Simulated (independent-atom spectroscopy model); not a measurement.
X-ray reflectivity of Au / V / SiO₂

Calculated: specular X-ray reflectivity by Parratt recursion with Névot-Croce roughness and Henke factors; no beam divergence or background; θ is the grazing angle of incidence, not 2θ. Photon energy 6930.3 eV; layers from the top.

| layer | density (g/cm³) | thickness (nm) | roughness of its top (nm) |
| --- | --- | --- | --- |
| Au | 17.75 | 3.78 | 0.91 |
| V | 5.99 | 29.5 | 0.48 |
| SiO₂ | 2.2 | substrate | 0.15 |

(θ (°), log₁₀ R): (0.080, -0.02), (0.110, -0.02), (0.140, -0.03), (0.170, -0.04), (0.200, -0.05), (0.230, -0.06), (0.260, -0.07), (0.290, -0.08), (0.320, -0.09), (0.350, -0.12), (0.380, -0.15), (0.410, -0.23), (0.440, -0.27), (0.470, -0.35), (0.500, -0.44), (0.530, -0.46), (0.560, -0.51), (0.590, -0.63), (0.620, -0.71), (0.650, -0.72), (0.680, -0.77), (0.710, -0.90), (0.740, -1.02), (0.770, -1.04), (0.800, -1.07), (0.830, -1.18), (0.860, -1.35), (0.890, -1.46), (0.920, -1.46), (0.950, -1.51), (0.980, -1.66), (1.010, -1.88), (1.040, -1.99), (1.070, -1.97), (1.100, -2.02), (1.130, -2.22), (1.160, -2.53), (1.190, -2.70), (1.220, -2.63), (1.250, -2.65), (1.280, -2.87), (1.310, -3.37), (1.340, -3.95), (1.370, -3.66), (1.400, -3.50), (1.430, -3.58), (1.460, -3.79), (1.490, -4.10), (1.520, -4.79), (1.550, -5.11)

The reflectivity stays below one half from 0.47° on. Away from its ends the grid shows 2 minima deeper than 0.02 in log₁₀ R, and log₁₀ R is -5.1 at 1.55°.
